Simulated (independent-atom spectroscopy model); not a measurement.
**Neutron scattering length density of YbP**

Material: YbP, density 7.92 g/cm³ (from a cell in the Crystallography Open Database). Calculated from tabulated bound coherent scattering lengths (real part) and cross sections, with absorption scaled as 1/v; nuclear scattering only.

Wavelength 6 Å.

| Quantity | Value |
| --- | --- |
| Scattering length density | 4.10 × 10⁻⁶ Å⁻² |
| Critical q | 0.0144 Å⁻¹ |
| Absorption coefficient | 2.73 cm⁻¹ |
| Incoherent coefficient | 0.0936 cm⁻¹ |
| N × coherent cross section (no crystal structure) | 0.531 cm⁻¹ |
| 1/e length, absorption and incoherent | 3.54 mm |
| X-ray scattering length density at Cu Kα (rₑNΣf₁, Henke) | 51.4 × 10⁻⁶ Å⁻² |
